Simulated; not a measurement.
TiC (rock salt), relaxed and computed with several functionals (plane waves, PAW).

```tsv
functional	a (Å)	ΔH_f (eV/atom)	B₀ by P(V) fit (GPa)
PBEsol	4.293	-0.91	267
r²SCAN	4.329	-0.98	262
PBE	?	?	?
```

Q: Fill in the missing entries.

A: 
- PBE, a (Å): 4.333
- PBE, ΔH_f (eV/atom): -0.83
- PBE, B₀ by P(V) fit (GPa): 250

All cells were relaxed under the symmetry of their starts (and spin orders); stability against distortions was not tested throughout. Named crystals with no word on spin ran without spin polarisation.

Potentials: the earlier of the program's two PAW sets. The files were generated under PBE; for other functionals the program regenerates the frozen cores, and for LDA and PBEsol the local potential too.

The program is a plane-wave DFT code.

Formation energies count from the lowest solids of the elements computed at the same level, not from gases.
